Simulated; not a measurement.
An ordered 4-atom cell of Ge₂TeS on the rocksalt lattice (R-3m), relaxed with r2SCAN, was run under altered settings. All numbers are computed, without spin polarisation but where a row says otherwise.

```
CELL_PARAMETERS angstrom
2.01870 1.16550 6.53247
-2.01870 1.16550 6.53247
0.00000 -2.33100 6.53247
ATOMIC_POSITIONS crystal
S 0.00000 0.00000 0.00000
Te 0.50000 0.50000 0.50000
Ge 0.25866 0.25866 0.25866
Ge 0.74134 0.74134 0.74134
```

The base run's other keys:
```yaml
kpoints:
  mp_grid: { grid: [4, 4, 4] }
hamiltonian:
  xc: hse06
scf:
  occupations: { method: fixed }
  n_extra_bands: 5
```

It takes 19 iterations with 1779 plane waves at 420 eV and 13 k points, and leaves a mean stress of -0.01 GPa. The gap over this mesh is 0.509 eV. It ran on 4 threads of Arm Neoverse N1, with other jobs on the host.

Outcomes, with energy and stress as changes against the base:

| setting | outcome | ΔF (meV/atom) | Δ mean stress (GPa) | gap on the mesh (eV) | iterations | wall time |
| --- | --- | --- | --- | --- | --- | --- |
| PBE hybrid, exx coeff 0.35, omega 0.3 1/Å | converged | – | -0.3 | 0.497 | 22 | 48 s |
| PBE hybrid, exx coeff 0.3, omega 0.5 1/Å | converged | – | +0.3 | 0.313 | 20 | 42 s |
| scf.mixing.beta: 0.05 | converged | 0.0 | 0.0 | 0.509 | 21 | 42 s |

A dash marks a value that wasn't obtained or can't be compared. Stress is positive in compression. The base took 45 s.

- PBE hybrid, exx coeff 0.35, omega 0.3 1/Å. That is 35 % exact exchange, screened with ω = 0.3 1/Å, against HSE06's 25 % screened at 0.208 1/Å. The mean stress moves by -0.3 GPa and the gap on the mesh by -0.011 eV (to 0.497). Totals of different functionals aren't comparable.
- PBE hybrid, exx coeff 0.3, omega 0.5 1/Å. That is 30 % exact exchange, screened with ω = 0.5 1/Å, against HSE06's 25 % screened at 0.208 1/Å. The mean stress moves by +0.3 GPa and the gap on the mesh by -0.196 eV (to 0.313). Totals of different functionals aren't comparable.

Within 1 meV an atom, 0.1 GPa and 0.005 eV of the base stay: scf.mixing.beta: 0.05.

No spin-orbit coupling is included; it can move band edges with weight on the heavy atoms by tenths of an eV.

The program warns that its thresholds are loose for a hybrid's stress.
